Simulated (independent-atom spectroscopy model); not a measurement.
X-ray reflectivity of AlN / SiO₂

Model calculation of the specular X-ray reflectivity by Parratt recursion with Névot-Croce roughness and Henke factors; no beam divergence or background; θ is the grazing angle of incidence, not 2θ. Photon energy 8047.8 eV; layers from the top.

```
layer  density (g/cm³)  thickness (nm)  roughness of its top (nm)
  AlN             2.84            3.17                       0.51
 SiO₂              2.2       substrate                       0.66
```

(θ (°), log₁₀ R): (0.100, -0.01), (0.150, -0.01), (0.200, -0.03), (0.250, -0.88), (0.300, -1.35), (0.350, -1.67), (0.400, -1.91), (0.450, -2.12), (0.500, -2.31), (0.550, -2.48), (0.600, -2.63), (0.650, -2.79), (0.700, -2.93), (0.750, -3.08), (0.800, -3.22), (0.850, -3.37), (0.900, -3.51), (0.950, -3.65), (1.000, -3.80), (1.050, -3.94), (1.100, -4.08), (1.150, -4.22), (1.200, -4.36), (1.250, -4.49), (1.300, -4.61), (1.350, -4.72), (1.400, -4.82), (1.450, -4.90), (1.500, -4.98), (1.550, -5.06), (1.600, -5.12), (1.650, -5.19), (1.700, -5.25), (1.750, -5.32), (1.800, -5.38), (1.850, -5.45), (1.900, -5.53), (1.950, -5.61), (2.000, -5.69), (2.050, -5.78), (2.100, -5.87), (2.150, -5.96), (2.200, -6.06), (2.250, -6.16), (2.300, -6.26), (2.350, -6.37), (2.400, -6.47), (2.450, -6.58), (2.500, -6.68), (2.550, -6.79)

The reflectivity stays below one half from 0.25° on. Away from its ends the grid shows no minima deeper than 0.02 in log₁₀ R, and log₁₀ R is -6.8 at 2.55°.
